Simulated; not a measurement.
Question: Bulk modulus by a P(V) fit from PBEsol minus that from r²SCAN (% of the latter), each on its own relaxed cell (plane waves, PAW; no spin–orbit coupling, no Hubbard U), over 19 phases of the class «rare-earth compounds»: what sign and size do you expect?

Answer: Mean 2 %, median 1 %, mean absolute 3 %; eight in ten lie between 0 and 7 %, and 89 % are above zero.

Some cases that may be named, with their rank among the 19 from the lowest: LuF3, P-3c1 (Lu on 6f, F on 2a, F on 4d, F on 12g) -4 % (rank 1); KLuS2, R-3m (Lu on 3b, K on 3a, S on 6c) -2 % (rank 2); La2WN4, I4/mmm (La on 4e, W on 2a, N on 4e, N on 4c) 1 % (rank 10); LuBi, rock salt 1 % (rank 11); LaZn, CsCl type 8 % (rank 18); La3In, Cu3Au type 11 % (rank 19).

The phases are those computed here (of each formula those with measured values and the lowest at some level), not a balanced benchmark, and neither functional is the truth. Pairs that end in unlike spin orders or unlike minima (c/a over 6 % apart, 30 % for weakly bound crystals), magnets with 4f shells, solids of gases and phases set aside for tests are left out.

Where a partly filled 4f shell is in the valence, a lower state may exist.

Typed or built starts, not in the databases checked: La2WN4, I4/mmm (La on 4e, W on 2a, N on 4e, N on 4c). Standing as an ambient phase not checked: LuF3, P-3c1 (Lu on 6f, F on 2a, F on 4d, F on 12g); KLuS2, R-3m (Lu on 3b, K on 3a, S on 6c); LuBi, rock salt; LaZn, CsCl type; La3In, Cu3Au type. Began spin-polarised and lost the moments: La2WN4, I4/mmm (La on 4e, W on 2a, N on 4e, N on 4c) with PBEsol; La2WN4, I4/mmm (La on 4e, W on 2a, N on 4e, N on 4c) with r²SCAN. All cells were relaxed under the symmetry of their starts (and spin orders); stability against distortions was not tested throughout. Spin–orbit coupling is left out wherever it is not named.

Potentials: the later of the program's two PAW sets.

The program is a plane-wave DFT code.
